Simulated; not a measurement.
Is this LaF2 stable against decomposition?

All numbers below come from an electronic-structure code, DFT PBE, scalar-relativistic, plane waves, PAW. All cells share a 420 eV cutoff and Γ-centred k meshes spaced at most about 0.3 Å⁻¹ (about 0.25 or finer for metals, 2π included). No spin polarisation.

Energies over the elements count from the elements' standard structures at the same level (F₂ as a molecule), with no fitted energy shifts.

Temperature and zero-point effects are left out. Weakly bound directions are ill-defined at this level, which has no dispersion term (LaF2 R-3m). In LaF2 R-3m an odd number of electrons in the primitive cell allows no gap without spin; a larger cell or a magnetic state could open one. A magnetic state wasn't ruled out in cells without spin, among them LaF2 R-3m.

The competitors are the elements and 2 reference phases of this chemical system (from databases or known types: LaF2, LaF3), relaxed at the same level; other known phases may be missing.

The candidate was reached from: random cell.

```cif
data_structure
_symmetry_space_group_name_H-M 'R-3m:H'
_symmetry_Int_Tables_number 166
_cell_length_a 3.6514
_cell_length_b 3.6514
_cell_length_c 19.0862
_cell_angle_alpha 90.000
_cell_angle_beta 90.000
_cell_angle_gamma 120.000
_cell_volume 220.38
loop_
_atom_site_label
_atom_site_type_symbol
_atom_site_symmetry_multiplicity
_atom_site_Wyckoff_symbol
_atom_site_fract_x
_atom_site_fract_y
_atom_site_fract_z
_atom_site_occupancy
La1 La 3 b 0.66667 0.33333 0.83333 1
F1 F 6 c 0.00000 0.00000 0.90378 1
```

Task: Is it stable, and against what?

Result: Not stable. Its formation energy is -3.222 eV/atom. The lowest competing mixture at this composition is this:

```json
{"phase": "La", "space group": "-", "source": "element", "share of atoms": "0.1111", "ΔE_f (eV/atom)": "0.000"}
{"phase": "LaF3", "space group": "P-3c1 (No. 165)", "source": "Materials Project", "share of atoms": "0.8889", "ΔE_f (eV/atom)": "-4.139"}
```

The mixture lies at -3.679 eV/atom, and the candidate lies 0.46 eV/atom above it. The candidate matches no cell in the subsets of the Crystallography Open Database and the Materials Project at hand. A phase this far over the hull is unlikely to be made. Shaken at random and relaxed again it fell by 0.32 eV/atom, so it probably isn't a firm minimum.
